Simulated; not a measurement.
**How far is this Ta2Ti from the hull?**

Computed with DFT PBE, scalar-relativistic, plane waves, PAW. All cells share a 420 eV cutoff and Γ-centred k meshes spaced at most about 0.3 Å⁻¹ (about 0.25 or finer for metals, 2π included). No spin polarisation.

The zero of energy is the elements' standard structures at the same level; no fitted shifts are applied.

All energies are static (0 K, no zero-point motion). These runs have no spin–orbit coupling, which can matter for Ta.

The competitors are the elements and 2 reference phases of this chemical system (from databases or known types: TaTi, TaTi3), relaxed at the same level; other known phases may be missing.

The candidate was reached from: random cell.

```
CELL_PARAMETERS angstrom
4.92819 0.00000 0.00000
-2.46409 4.26794 0.00000
0.00000 0.00000 2.71939
ATOMIC_POSITIONS crystal
Ti 0.00000 0.00000 0.00000
Ta 0.33333 0.66667 0.00000
Ta 0.66667 0.33333 0.00000
```

Q: Where does it stand against these competitors?

A: Not stable. Its formation energy is 0.543 eV/atom. The lowest competing mixture at this composition is this:

```
phase  space group   source  share of atoms  ΔE_f (eV/atom)
   Ta            -  element          0.6667         -0.0011
   Ti            -  element          0.3333         -0.0055
```

The lowest database cells of Ta (-0.0011) and Ti (-0.0055) lie slightly below the reference, hence the non-zero entries.

The mixture lies at -0.003 eV/atom, and the candidate lies 0.55 eV/atom above it. The candidate matches no cell in the subsets of the Crystallography Open Database and the Materials Project at hand. A phase this far over the hull is unlikely to be made.
